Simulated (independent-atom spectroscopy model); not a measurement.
# X-ray reflectivity of Rh / InP

Model calculation of the specular X-ray reflectivity by Parratt recursion with Névot-Croce roughness and Henke factors; no beam divergence or background; θ is the grazing angle of incidence, not 2θ. Photon energy 10000 eV; layers from the top.

| layer | density (g/cm³) | thickness (nm) | roughness of its top (nm) |
| --- | --- | --- | --- |
| Rh | 11.23 | 36.5 | 0.76 |
| InP | 4.81 | substrate | 0.75 |

(θ (°), log₁₀ R): (0.070, -0.01), (0.090, -0.01), (0.110, -0.02), (0.130, -0.02), (0.150, -0.02), (0.170, -0.03), (0.190, -0.03), (0.210, -0.04), (0.230, -0.04), (0.250, -0.05), (0.270, -0.06), (0.290, -0.07), (0.310, -0.08), (0.330, -0.11), (0.350, -0.16), (0.370, -0.39), (0.390, -0.60), (0.410, -1.07), (0.430, -0.98), (0.450, -1.16), (0.470, -1.69), (0.490, -1.35), (0.510, -1.47), (0.530, -2.08), (0.550, -1.85), (0.570, -1.68), (0.590, -2.01), (0.610, -2.57), (0.630, -2.13), (0.650, -2.03), (0.670, -2.38), (0.690, -2.95), (0.710, -2.49), (0.730, -2.34), (0.750, -2.61), (0.770, -3.27), (0.790, -2.92), (0.810, -2.65), (0.830, -2.80), (0.850, -3.38), (0.870, -3.45), (0.890, -3.01), (0.910, -3.00), (0.930, -3.38), (0.950, -3.99), (0.970, -3.47), (0.990, -3.26), (1.010, -3.44), (1.030, -4.05), (1.050, -4.08)

The reflectivity stays below one half from 0.37° on. Away from its ends the grid shows 8 minima deeper than 0.02 in log₁₀ R, and log₁₀ R is -4.1 at 1.05°.
